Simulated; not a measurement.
**Notes on SrIrO$_{3}$**

```yaml
crystal:
  lattice:
    - [4.04511, 0.00000, 0.00000]
    - [0.00000, 4.04511, 0.00000]
    - [0.00000, 0.00000, 4.04511]
  atoms:
    - { symbol: Ir, position: [0.00000, 0.00000, 0.00000] }
    - { symbol: O, position: [0.50000, 0.00000, 0.00000] }
    - { symbol: O, position: [0.00000, 0.50000, 0.00000] }
    - { symbol: O, position: [0.00000, 0.00000, 0.50000] }
    - { symbol: Sr, position: [0.50000, 0.50000, 0.50000] }
```

Level: PBE, with U_eff = 2.78 eV on Ir d (all-electron-ortho-atomic projectors), collinear spin; 420 eV; 6×6×6 Γ-centred mesh; fermi-dirac occupations (width 0.1 eV); the program, fixed geometry.

Magnetic state (reached from a saved solution, and it need not be the lowest): Ir1 up.

What does the stress say?

The pressure is -5.9 GPa (compression positive), so with the atoms held at these fractions the cell would first shrink.

Describe some of the short contacts.

Ir–O at 2.02 Å: least valence density 0.76 e/Å³ and ELF 0.20 there. Sr–O at 2.86 Å: least valence density 0.12 e/Å³ and ELF 0.06 there. Both are smooth PAW fields, read partly inside the augmentation spheres.

Which element gives electrons and which takes them?

Bader charges in e: Sr +1.63, Ir +1.69, O -1.11. In the mean Ir gives up most and O takes most.

Are the atoms at rest?

The forces vanish by the symmetry of the sites.

What happens at the Fermi level?

It is a metal, with about 3.1 states/eV a cell as the mean within 0.25 eV of the Fermi level, mostly O p (51 %) and Ir d (45 %).

Origin: a known structure type with other elements, at an estimated volume, so it need not be a known compound.

Timing: the run behind this (5 atoms in its input) needed 53 s (wall time) on one thread (processor not recorded). The program was a development build.
